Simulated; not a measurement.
The relaxed structure here is a generated cell of Cd: the first start was made by placing the elements on the sites of a structure type, and the end was not matched to a known phase here, so it may be hypothetical. Known forms of Cd include space group No. 194.

The end point of a relaxation of Cd. Space group I4/mmm (No. 139), AFLOW prototype A_tI2_139_a (A_a). Computed with PBE (plane waves to 420 eV, PAW, scalar-relativistic).

```xyz
1
Lattice="-1.9935 1.9935 1.4695 1.9935 -1.9935 1.4695 1.9935 1.9935 -1.4695" Properties=species:S:1:pos:R:3 pbc="T T T"
Cd     0.0000     0.0000     1.4695
```

```json
{
  "volume_per_atom": "23.36 Å³",
  "band_gap": "zero (metallic)",
  "Density of states at the Fermi level": "about 0.24 states/eV/atom (0.05 eV Fermi–Dirac broadening, 19×19×19 k-mesh)",
  "shortest_distances": "Cd–Cd 2.94 Å",
  "k-mesh": "19×19×19"
}
```

No spin polarisation in the result.

The run could not lose the symmetry of its start, so the end can be a saddle point.
